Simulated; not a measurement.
NbIr:
```
CELL_PARAMETERS angstrom
      2.84021     0.00000     0.00000
      0.00000     2.84021     0.00000
      0.00000     0.00000     3.85722
ATOMIC_POSITIONS crystal
  Ir 0.00000 0.00000 0.00000
  Nb 0.50000 0.50000 0.50000
```

Relaxed with PBEsol. Special points in fractions of this cell's reciprocal vectors: Γ (0.000, 0.000, 0.000); X (0.000, 0.500, 0.000); M (0.500, 0.500, 0.000); Z (0.000, 0.000, 0.500); R (0.000, 0.500, 0.500); A (0.500, 0.500, 0.500).

**Question.** List the band energies nearest the Fermi level at these points for PBEsol in a plane-wave PAW code.

**Answer.** In eV from the Fermi level; about four levels below and three above (degenerate sets whole), none deeper than 8.9 eV; points with the same levels are listed once.

| k | below | above |
|---|---|---|
| Γ | -2.27 -2.27 -0.99 -0.24 | 1.51 3.82 4.50 |
| X | -1.88 -1.78 -1.61 -1.02 | 1.16 2.71 2.83 |
| M | -6.12 -6.02 -5.39 -5.39 | 1.46 2.11 2.92 2.92 |
| Z | -2.01 -1.33 -1.33 -0.01 | 0.92 1.81 1.81 |
| R | -2.64 -2.64 -2.37 -0.48 | 0.50 1.29 1.70 |
| A | -3.47 -3.47 -2.17 -2.17 -1.33 | 1.47 2.50 6.08 |

Space group P4/mmm (L1₀ or tetragonal B2). The workflow started from an entry of the Crystallography Open Database (COD). Whether it is the stable phase at ambient conditions was not checked. Symmetry was held in the PBEsol relaxation; its stability against distortions is not shown here. No spin polarisation was allowed. Scalar-relativistic: spin–orbit coupling is off unless named, which matters more the heavier the elements.

Potentials: the later of the program's two PAW sets.
